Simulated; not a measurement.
K$_{2}$PtCl$_{4}$:
```cif
data_Cl4K2Pt
_chemical_formula_sum 'K2 Pt1 Cl4'
_space_group_name_H-M_alt 'P4/mmm'
_space_group_IT_number 123
_space_group_name_Hall '-P 4 2'
_cell_length_a 6.95707
_cell_length_b 6.95707
_cell_length_c 4.13036
_cell_angle_alpha 90.000
_cell_angle_beta 90.000
_cell_angle_gamma 90.000
loop_
_atom_site_label
_atom_site_type_symbol
_atom_site_symmetry_multiplicity
_atom_site_Wyckoff_symbol
_atom_site_fract_x
_atom_site_fract_y
_atom_site_fract_z
_atom_site_occupancy
K1 K 2 e 0.00000 0.50000 0.50000 1
Pt1 Pt 1 a 0.00000 0.00000 0.00000 1
Cl1 Cl 4 j 0.23330 0.23330 0.00000 1
```

Relaxed with PBEsol in a plane-wave PAW code. Indices refer to the conventional cell of P4/mmm, a = 6.9571 Å, b = 6.9571 Å, c = 4.1304 Å, α = 90.00°, β = 90.00°, γ = 90.00°.

Problem. Simulate the powder diffraction pattern (Cu Kα, λ = 1.54184 Å; lines above 1 %) up to 2θ = 90°.

Solution. Simulated powder pattern, Cu Kα, λ = 1.54184 Å (kinematic, ideal powder, no thermal factors, no anomalous dispersion; the 30 strongest lines at most, above 1 %, up to 2θ = 90°):

| 2θ (°) | d (Å) | I/Imax (%) | hkl |
|---|---|---|---|
| 12.72 | 6.957 | 100 | (100) |
| 18.03 | 4.919 | 12 | (110) |
| 21.51 | 4.130 | 24 | (001) |
| 25.07 | 3.552 | 43 | (101) |
| 25.61 | 3.479 | 7.9 | (200) |
| 28.21 | 3.163 | 57 | (111) |
| 28.69 | 3.111 | 22 | (210) |
| 36.14 | 2.485 | 25 | (211) |
| 36.53 | 2.460 | 31 | (220) |
| 42.79 | 2.113 | 15 | (221) |
| 43.84 | 2.065 | 9.3 | (002) |
| 44.82 | 2.022 | 5.0 | (301) |
| 45.83 | 1.980 | 8.6 | (102) |
| 46.78 | 1.942 | 27 | (311) |
| 47.10 | 1.930 | 10 | (320) |
| 52.33 | 1.748 | 15 | (321) |
| 52.62 | 1.739 | 9.9 | (400) |
| 53.24 | 1.721 | 8.5 | (212) |
| 54.37 | 1.687 | 5.2 | (410) |
| 57.49 | 1.603 | 5.8 | (401) |
| 58.34 | 1.582 | 15 | (222) |
| 59.15 | 1.562 | 8.1 | (411) |
| 60.77 | 1.524 | 6.7 | (331) |
| 66.29 | 1.410 | 7.3 | (322) |
| 70.83 | 1.330 | 7.9 | (402) |
| 71.56 | 1.319 | 6.4 | (501)+(431) |
| 72.31 | 1.307 | 4.5 | (412) |
| 73.03 | 1.296 | 7.5 | (511) |
| 82.68 | 1.167 | 5.0 | (313) |
| 83.84 | 1.154 | 4.3 | (502)+(432) |

The first step of the workflow began from a Materials Project structure, measured or hypothetical; the Crystallography Open Database files this formula in space group No. 123, but the cells were not matched. Whether it is the stable phase at ambient conditions was not checked. The cell was relaxed with PBEsol under the symmetry of its start; its stability against distortions is not shown here. No spin polarisation was allowed. Scalar-relativistic: spin–orbit coupling is off unless named, which matters more the heavier the elements.

Potentials: the later of the program's two PAW sets.
